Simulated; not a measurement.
BN (P6_3mc), relaxed with r²SCAN (plane waves, PAW): a = 2.5495 Å, b = 2.5495 Å, c = 12.5435 Å, α = 90.00°, β = 90.00°, γ = 120.00°.

```
Quantity                              Value
------------------------------------  -----
gap (eV)                               5.75
ΔH_f (eV/atom)                        -1.31
B₀ by P(V) fit (GPa)                    392
K_Hill (GPa)                            392
G_Hill (GPa)                            404
ε∞                                     4.47
ε0                                     6.91
highest Γ mode, no LO–TO term (cm⁻¹)   1286
electron conductivity mass (mₑ)        0.64
Θ_D (K)                                1940
```

The same phase is relaxed and computed with PBE in the same code. What are the cell and these values now?

a = b = 2.560 Å, c = 12.595 Å, α = β = 90.00°, γ = 120.00°.

- gap (eV): 5.19
- ΔH_f (eV/atom): -1.16
- B₀ by P(V) fit (GPa): 371
- K_Hill (GPa): 371
- G_Hill (GPa): 381
- ε∞: 4.63
- ε0: 6.95
- highest Γ mode, no LO–TO term (cm⁻¹): 1247
- electron conductivity mass (mₑ): 0.67
- Θ_D (K): 1890

Built on a structure type that need not be the filed one of that space group: BN, P6_3mc (Pearson symbol hP12). Not the usual ambient phase: BN, P6_3mc (Pearson symbol hP12). All cells were relaxed under the symmetry of their starts (and spin orders); stability against distortions was not tested throughout.

Potentials: the later of the program's two PAW sets.

The program is a plane-wave DFT code.

Formation energies count from the lowest solids of the elements computed at the same level, not from gases.
